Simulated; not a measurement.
CeO₂ (fluorite, Fm-3m) at seven volumes, LDA in a plane-wave PAW code, scaled uniformly. One row is withheld.

```json
[
 {"V (Å³/atom)": "11.669", "P (GPa)": "23.89"},
 {"V (Å³/atom)": "12.054", "P (GPa)": "14.61"},
 {"V (Å³/atom)": "12.438", "P (GPa)": "6.72"},
 {"V (Å³/atom)": "12.823", "P (GPa)": "0.00"},
 {"V (Å³/atom)": "13.208", "P (GPa)": "?"},
 {"V (Å³/atom)": "13.592", "P (GPa)": "-10.57"},
 {"V (Å³/atom)": "13.977", "P (GPa)": "-14.68"}
]
```

Fit the shown pressures and predict the withheld one.

P = (3/2)B₀(x^(7/2) − x^(5/2))[1 + (3/4)(B′ − 4)(x − 1)] with x = (V₀/V)^(2/3). Least squares on the six rows gives V₀ = 12.823 Å³/atom, B₀ = 206 GPa, B′ = 4.38. At V = 13.208, x = 0.9805 and P = -5.71 GPa. The run itself gave -5.72 GPa.

The LDA relaxation kept the symmetry of its start; phonons on a q-mesh show no instability. No spin polarisation was allowed. The 4f shell is in the valence. No Hubbard U is applied. Scalar-relativistic: spin–orbit coupling is off unless named, which matters more the heavier the elements.

Potentials: the later of the program's two PAW sets.
